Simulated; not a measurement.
HfTe$_{2}$:
```
CELL_PARAMETERS angstrom
      1.91631     1.10638     6.82842
     -1.91631     1.10638     6.82842
      0.00000    -2.21277     6.82842
ATOMIC_POSITIONS crystal
  Hf 0.00000 0.00000 0.00000
  Te 0.24650 0.24650 0.24650
  Te 0.75350 0.75350 0.75350
```

Relaxed with LDA. Special points in fractions of this cell's reciprocal vectors: Γ (0.000, 0.000, 0.000); T (0.500, 0.500, 0.500); H2 (0.816, 0.184, 0.500); H0 (0.500, -0.184, 0.184); L (0.500, 0.000, 0.000); S0 (0.342, -0.342, 0.000); S2 (0.658, 0.000, 0.342); F (0.500, 0.000, 0.500).

Q: List the band energies nearest the Fermi level at these points for LDA in a plane-wave PAW code.

A: In eV from the Fermi level; about four levels below and three above (degenerate sets whole), none deeper than 8.9 eV; points with the same levels are listed once.

```csv
k,below,above
Γ,-5.47 -1.94 -1.94 -0.01,0.70 0.77 0.77
T,-4.03 -2.68 -1.87 -1.87,0.53 0.53 1.04 1.04
H2,-3.55 -3.10 -2.16 -1.83,1.66 1.67 2.47
L,-3.29 -2.27 -1.94 -0.67,0.04 2.76 2.94
S0,-3.68 -3.05 -2.23 -1.85,1.56 1.92 2.36
F,-2.06 -1.70 -1.07 -0.36,2.76 2.79 3.04
```

Space group R-3m. The cell is a constructed one: a structure type filled with these elements; neither database checked (COD, Materials Project) lists it. Its standing as an ambient phase is unchecked. The cell was relaxed with LDA under the symmetry of its start; of distortions, only those at the zone centre were tested. The run is not spin-polarised. A crystal of weakly bound layers computed without a dispersion correction: the cell and the soft elastic constants depend strongly on that. Scalar-relativistic: spin–orbit coupling is off unless named, which matters more the heavier the elements.

Potentials: the earlier of the program's two PAW sets. The files were generated under PBE; for other functionals the program regenerates the frozen cores, and for LDA and PBEsol the local potential too.
